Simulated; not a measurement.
Input:

Input:
```yaml
crystal:
  lattice:
    - [2.7514113426, 0.0, 0.0]
    - [-1.3757056713, 2.382792119, 0.0]
    - [0.0, 0.0, 4.4036556668]
  atoms:
    - { symbol: Tc, position: [0.3333333333, 0.6666666667, 0.75] }
    - { symbol: Tc, position: [0.6666666667, 0.3333333333, 0.25] }
kpoints:
  mp_grid: { grid: [17, 17, 9] }
basis: { xc_grid: 2 }
hamiltonian:
  xc: pbe
  pseudopotentials: { kind: paw }
scf:
  occupations: { method: gaussian, width: 0.1 }
relax:
  f_tol: 0.01
  max_steps: 60
  cell: { stress_tol: 0.015 }
output: { eigenvalues: true }
```

Output (shortened):

```
Pseudopotential: Tc, paw, valence charge 15
Functional definition: PBE
Crystal: 2 atoms, lattice volume = 28.871 Å³
Basis set: ecut = 500 eV, 713 PW (Γ), exchange–correlation on 48×48×72 points (8 copies of the dense FFT grid, shifted against one another)
Bands: 19, of which v1, the nominal top of the filled ones, is band 15 counted from 1 (14 counted from 0)
Symmetry: 24 space group operations
Space group: P63/mmc (ITA 194), of the structure as read, at distance tolerance 3.1e-5 Å
k-points: 165 of 2601
SCF iter   1: F=—  HF=-10796.391491 eV  |F-HF|=—  |Δ(HF+E_count)|=         —  Δρ=5.49e-2  dr2=8.51e-1  ethr=3.10e-3  ⟨swp⟩=5.0  Hψ=12478  notcnv=0
preconditioner: auto → none
SCF iter   2: F=—  HF=-10796.168131 eV  |F-HF|=—  |Δ(HF+E_count)|=   2.23e-1  Δρ=2.85e-2  dr2=2.25e-1  ethr=2.84e-3  ⟨swp⟩=2.1  Hψ=5105  notcnv=0  defer=13
SCF iter   3: F=—  HF=-10796.095291 eV  |F-HF|=—  |Δ(HF+E_count)|=   7.28e-2  Δρ=2.31e-3  dr2=6.84e-4  ethr=7.50e-4  ⟨swp⟩=3.0  Hψ=6233  notcnv=0  defer=13
SCF iter   4: F=—  HF=-10796.095419 eV  |F-HF|=—  |Δ(HF+E_count)|=   1.28e-4  Δρ=1.72e-4  dr2=7.48e-6  ethr=2.28e-6  ⟨swp⟩=2.1  Hψ=4782  notcnv=0  defer=13
SCF iter   5: F=—  HF=-10796.095416 eV  |F-HF|=—  |Δ(HF+E_count)|=   2.78e-6  Δρ=3.69e-5  dr2=2.18e-7  ethr=2.49e-8  ⟨swp⟩=2.3  Hψ=4952  notcnv=0  defer=13
SCF iter   6: F=-10796.095416 eV  HF=-10796.095416 eV  |F-HF|=2.43e-9  |Δ(HF+E_count)|=   6.08e-8  Δρ=6.64e-6  dr2=4.60e-9  ethr=3.33e-10  ⟨swp⟩=4.5  Hψ=11123  notcnv=0
SCF 1 converged in 6 iterations: F = -10796.095416 eV  dr2 = 4.60e-9
relax step   1: F+E_penalty+E_count = -10796.09541577 eV  Δ(F+E_penalty+E_count) = +0.000e0 eV  max|allowed force component| = 5.320e-17 eV/Å  Δτ_max = 0.0000 Å  P = +0.108 GPa  Ω = 28.871 Å³  (6 SCF iters, dr2 threshold 1.00e-7 eV, accepted)
Crystal: 2 atoms, lattice volume = 28.898 Å³
iter 1 solved again at ethr=8.20e-9 eV; its pass at ethr=3.10e-3 eV (dr2=2.46e-6 eV) is discarded
SCF iter   1: F=—  HF=-10796.095415 eV  |F-HF|=—  |Δ(HF+E_count)|=         —  Δρ=1.54e-4  dr2=4.82e-6  ethr=8.20e-9  ⟨swp⟩=3.0  Hψ=16831  notcnv=0
preconditioner: auto → none
SCF iter   2: F=—  HF=-10796.095413 eV  |F-HF|=—  |Δ(HF+E_count)|=   1.84e-6  Δρ=5.53e-5  dr2=3.24e-7  ethr=8.20e-9  ⟨swp⟩=2.9  Hψ=5517  notcnv=0
iter 3 did not close the SCF: its close was put off for the readings that it lacked (scf_convergence_deferred on its scf_iter line)
SCF iter   3: F=-10796.095413 eV  HF=-10796.095413 eV  |F-HF|=3.44e-9  |Δ(HF+E_count)|=   6.90e-8  Δρ=1.57e-5  dr2=2.05e-8  ethr=1.08e-9  ⟨swp⟩=1.0  Hψ=3135  notcnv=0
iter 4 did not close the SCF: its close was put off for the readings that it lacked (scf_convergence_deferred on its scf_iter line)
SCF iter   4: F=-10796.095413 eV  HF=-10796.095413 eV  |F-HF|=1.84e-10  |Δ(HF+E_count)|=   2.56e-9  Δρ=1.38e-6  dr2=2.76e-10  ethr=6.82e-11  ⟨swp⟩=1.9  Hψ=3806  notcnv=0
iter 5 did not close the SCF: its close was put off for the readings that it lacked (scf_convergence_deferred on its scf_iter line)
SCF iter   5: F=-10796.095413 eV  HF=-10796.095413 eV  |F-HF|=3.64e-12  |Δ(HF+E_count)|=  6.55e-11  Δρ=2.92e-7  dr2=8.66e-12  ethr=1.00e-12  ⟨swp⟩=2.1  Hψ=5197  notcnv=0
SCF iter   6: F=-10796.095413 eV  HF=-10796.095413 eV  |F-HF|=1.82e-12  |Δ(HF+E_count)|=  3.64e-12  Δρ=3.04e-8  dr2=6.83e-14  ethr=1.00e-12  ⟨swp⟩=1.0  Hψ=6930  notcnv=0
SCF 2 converged in 6 iterations: F = -10796.095413 eV  dr2 = 6.83e-14
relax step   2: F+E_penalty+E_count = -10796.09541309 eV  Δ(F+E_penalty+E_count) = +2.681e-6 eV  max|allowed force component| = 1.908e-17 eV/Å  Δτ_max = 0.0000 Å  P = -0.176 GPa  Ω = 28.898 Å³  energy of the carried Pulay correction = -7.106e-7 eV  (6 SCF …
Crystal: 2 atoms, lattice volume = 28.882 Å³
iter 1 solved again at ethr=1.66e-9 eV; its pass at ethr=3.10e-3 eV (dr2=4.99e-7 eV) is discarded
SCF iter   1: F=—  HF=-10796.095426 eV  |F-HF|=—  |Δ(HF+E_count)|=         —  Δρ=6.49e-5  dr2=8.94e-7  ethr=1.66e-9  ⟨swp⟩=3.0  Hψ=17092  notcnv=0
preconditioner: auto → none
SCF iter   2: F=—  HF=-10796.095425 eV  |F-HF|=—  |Δ(HF+E_count)|=   5.45e-7  Δρ=2.28e-5  dr2=5.71e-8  ethr=1.66e-9  ⟨swp⟩=3.0  Hψ=5684  notcnv=0
SCF iter   3: F=—  HF=-10796.095425 eV  |F-HF|=—  |Δ(HF+E_count)|=   1.06e-8  Δρ=6.76e-6  dr2=4.07e-9  ethr=1.90e-10  ⟨swp⟩=1.0  Hψ=3135  notcnv=0
SCF iter   4: F=—  HF=-10796.095425 eV  |F-HF|=—  |Δ(HF+E_count)|=  3.64e-10  Δρ=6.18e-7  dr2=5.04e-11  ethr=1.36e-11  ⟨swp⟩=1.7  Hψ=3931  notcnv=0
iter 5 did not close the SCF: its close was put off for the readings that it lacked (scf_convergence_deferred on its scf_iter line)
SCF iter   5: F=-10796.095425 eV  HF=-10796.095425 eV  |F-HF|=3.64e-12  |Δ(HF+E_count)|=  7.28e-12  Δρ=1.24e-7  dr2=1.58e-12  ethr=1.00e-12  ⟨swp⟩=1.4  Hψ=3527  notcnv=0
SCF iter   6: F=-10796.095425 eV  HF=-10796.095425 eV  |F-HF|=1.82e-12  |Δ(HF+E_count)|=  1.82e-12  Δρ=1.20e-8  dr2=9.05e-15  ethr=1.00e-12  ⟨swp⟩=3.6  Hψ=12297  notcnv=0
SCF 3 converged in 6 iterations: F = -10796.095425 eV  dr2 = 9.05e-15
relax step   3: F+E_penalty+E_count = -10796.09542497 eV  Δ(F+E_penalty+E_count) = -9.202e-6 eV  max|allowed force component| = 8.095e-18 eV/Å  Δτ_max = 0.0000 Å  P = -0.005 GPa  Ω = 28.882 Å³  energy of the carried Pulay correction = -2.834e-7 eV  (6 SCF iters, accepted)
Crystal: 2 atoms, lattice volume = 28.882 Å³
iter 1 solved again at ethr=1.96e-9 eV; its pass at ethr=3.10e-3 eV (dr2=5.89e-7 eV) is discarded
SCF iter   1: F=—  HF=-10796.095425 eV  |F-HF|=—  |Δ(HF+E_count)|=         —  Δρ=2.73e-7  dr2=4.56e-12  ethr=1.96e-9  ⟨swp⟩=4.0  Hψ=23494  notcnv=0
preconditioner: auto → none
SCF iter   2: F=—  HF=-10796.095425 eV  |F-HF|=—  |Δ(HF+E_count)|=   2.54e-7  Δρ=1.78e-7  dr2=3.41e-12  ethr=1.00e-12  ⟨swp⟩=2.0  Hψ=5639  notcnv=0
iter 3 did not close the SCF: its close was put off for the readings that it lacked (scf_convergence_deferred on its scf_iter line)
SCF iter   3: F=-10796.095425 eV  HF=-10796.095425 eV  |F-HF|=0.00e0  |Δ(HF+E_count)|=  5.46e-12  Δρ=1.22e-7  dr2=8.79e-13  ethr=1.00e-12  ⟨swp⟩=1.0  Hψ=3135  notcnv=0
iter 4 did not close the SCF: its close was put off for the readings that it lacked (scf_convergence_deferred on its scf_iter line)
SCF iter   4: F=-10796.095425 eV  HF=-10796.095425 eV  |F-HF|=0.00e0  |Δ(HF+E_count)|=  3.64e-12  Δρ=2.45e-8  dr2=1.71e-13  ethr=1.00e-12  ⟨swp⟩=1.0  Hψ=3135  notcnv=0
iter 5 did not close the SCF: its close was put off for the readings that it lacked (scf_convergence_deferred on its scf_iter line)
SCF iter   5: F=-10796.095425 eV  HF=-10796.095425 eV  |F-HF|=1.82e-12  |Δ(HF+E_count)|=    0.00e0  Δρ=9.40e-9  dr2=2.49e-14  ethr=1.00e-12  ⟨swp⟩=1.0  Hψ=3135  notcnv=0
iter 6 did not close the SCF: its close was put off for the readings that it lacked (scf_convergence_deferred on its scf_iter line)
SCF iter   6: F=-10796.095425 eV  HF=-10796.095425 eV  |F-HF|=0.00e0  |Δ(HF+E_count)|=    0.00e0  Δρ=4.49e-9  dr2=5.74e-15  ethr=1.00e-12  ⟨swp⟩=1.0  Hψ=3135  notcnv=0
SCF iter   7: F=-10796.095425 eV  HF=-10796.095425 eV  |F-HF|=0.00e0  |Δ(HF+E_count)|=    0.00e0  Δρ=1.28e-9  dr2=4.57e-16  ethr=1.00e-12  ⟨swp⟩=2.0  Hψ=8077  notcnv=0
SCF 4 converged in 7 iterations: F = -10796.095425 eV  dr2 = 4.57e-16
relax step   4: F+E_penalty+E_count = -10796.09542524 eV  Δ(F+E_penalty+E_count) = -2.665e-7 eV  max|allowed force component| = 9.252e-18 eV/Å  Δτ_max = 0.0000 Å  P = -0.005 GPa  Ω = 28.882 Å³  stress off target by 9.74e-3 GPa  SCF on the basis re-selected at …
basis re-selected at this cell: Δ(F+E_penalty+E_count) = -2.665e-7 eV, ΔP = +0.000 GPa vs the last step
the relaxation is at rest under the 24 symmetry operations that the run kept from its start: a minimum is not shown …
SCF converged after 7 iterations
Stability not checked: this state was not tested for a lower state beside it, because too few of the mixer's solves of this state at the end of the SCF gave a …
Free energy (F): -10796.095425 eV
Harris-Foulkes:  -10796.095425 eV  (|F-HF|=0.00e0)
Internal energy: -10796.085523 eV  (E = F + TS)
E sigma→0 (E₀):  -10796.090474 eV
Entropy (-TS):   -0.009902 eV (-4.951 meV/atom)
Fermi energy:    22.104209 eV
--- Per-component energies (eV) ---
  E_band       = -103.676648
  E_kinetic    = 1246.893082
  E_local      = -2382.311286  (includes V_loc(G=0)·N_el)
  E_nonlocal   = 572.086419
  E_hartree    = 645.114374
  E_xc         = -478.999989
  E_vxc        = -589.937547  (∫ρ·V_xc dr)
  E_paw        = -6556.515048  (= ΣΔE_a)
  E_vpaw       = -240.636003  (= ΣTr[D̂ρ^β])
  E_aug_tail   = -0.000060  (compensation charges beyond the density's cutoff)
  E_ewald      = -3842.353014
  E_smearing   = -0.009902  (= −TS)
  E_closure    = 0.000000  (closes the sum)
  Σ components = -10796.095425   (vs F -10796.095425, Δ=0.00e0)
  [band-id]    e_kinetic+e_local+e_nonlocal+2·e_hartree+e_vxc+e_vpaw+e_augmentation_tail = -103.676649   (vs E_band -103.676648, Δ=-1.00e-6)
--- Forces (eV/Å), atoms counted from 1 ---
  atom   1  Tc     0.00000000     0.00000000     0.00000000
  atom   2  Tc     0.00000000     0.00000000     0.00000000
  max |Σ_I F_I| component: 6.94e-18 eV/Å
--- Stress (GPa, compression-positive) ---
       -0.002212       0.000000       0.000000
        0.000000      -0.002212       0.000000
        0.000000       0.000000      -0.009740
  P = ⅓ Tr σ = -0.0047 GPa (-0.047 kbar)
--- Band table (eV; the first three rows and the last of 165) ---
  k-point 0: bands = ["-44.6720", "-44.4376", "-17.2775", "-16.2016", "-16.2016", "-16.0176", "-16.0176", "-15.9749", "14.8556", "16.7535", "20.5897", "20.5897", "20.6840", "21.3037", "21.3037", "21.9755", "21.9755", "23.8001", "24.6206"]
  k-point 1: bands = ["-44.6651", "-44.4448", "-17.2403", "-16.1961", "-16.1961", "-16.0232", "-16.0232", "-16.0165", "14.9913", "16.7951", "20.5172", "20.5172", "20.6112", "21.2217", "21.2217", "22.1613", "22.1613", "23.3951", "24.6310"]
  k-point 2: bands = ["-44.6451", "-44.4655", "-17.1325", "-16.1803", "-16.1803", "-16.1354", "-16.0393", "-16.0393", "15.3783", "16.8997", "20.3980", "20.3980", "20.4224", "21.0143", "21.0143", "22.4332", "22.6065", "22.6065", "24.6147"]
  k-point 164: bands = ["-44.4081", "-44.4053", "-17.0223", "-17.0122", "-16.7520", "-16.6837", "-16.2181", "-16.2062", "18.1640", "18.3011", "18.8460", "19.0506", "20.3265", "20.3853", "21.9591", "22.2469", "24.6572", "24.7620", "30.9808"]
--- Relaxed structure (3 steps of the walk, 2 accepted, 1 SCFs on fresh bases) ---
  F+E_penalty+E_count = -10796.09542524 eV   max|allowed force component| = 9.252e-18 eV/Å   (the final SCF, on the basis selected at the relaxed cell)
  cell:  # Å, volume = 28.8815 Å³
    - [2.7522463506815047, 0.0, 0.0]
    - [-1.3761231753407523, 2.383515257163198, 0.0]
    - [0.0, 0.0, 4.402659046039185]
  atoms:
    - { symbol: Tc, position: [0.3333333333333333, 0.6666666666666666, 0.75] }
    - { symbol: Tc, position: [0.6666666666666666, 0.3333333333333333, 0.25] }
```

Cost: roughly 28 core-seconds on shared cores.

Space group P6_3/mmc (hcp (Mg type)). The PBE relaxation kept the symmetry of its start. No spin polarisation was allowed. Spin–orbit coupling is left out wherever it is not named.

Potentials: the later of the program's two PAW sets.

The program is a plane-wave DFT code.
